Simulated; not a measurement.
Consider the following.

Mo:
```
Mo
1.0
    2.73021     0.00000     0.00000
   -1.36511     2.36443     0.00000
    0.00000     0.00000     4.83726
Mo
2
Direct
  0.33333   0.66667   0.25000
  0.66667   0.33333   0.75000
```

This is the PBEsol-relaxed structure.

Task: All from DFT-PBEsol with PAW potentials, unless another level is named. Predict the bulk modulus (Birch–Murnaghan fit).

Result: 251 GPa.

Task: And the highest zone-centre frequency?

Result: 263 cm⁻¹.

Space group P6_3/mmc (hcp (Mg type)). The start of the workflow was typed in or built on a structure type; the Crystallography Open Database copy checked does not list it. It is not the phase usual at ambient conditions (space group No. 229). The cell was relaxed with PBEsol under the symmetry of its start; of distortions, only those at the zone centre were tested, and some modes there are weakly imaginary. No spin polarisation was allowed. As this level gives no gap, phonon frequencies hold no LO–TO term and depend on the k-mesh and smearing (Fermi–Dirac, 0.1 eV here). On the denser mesh and wider smearing of the elastic run this cell carries a stress of 0.4 GPa.

Potentials: the earlier of the program's two PAW sets. The files were generated under PBE; for other functionals the program regenerates the frozen cores, and for LDA and PBEsol the local potential too.
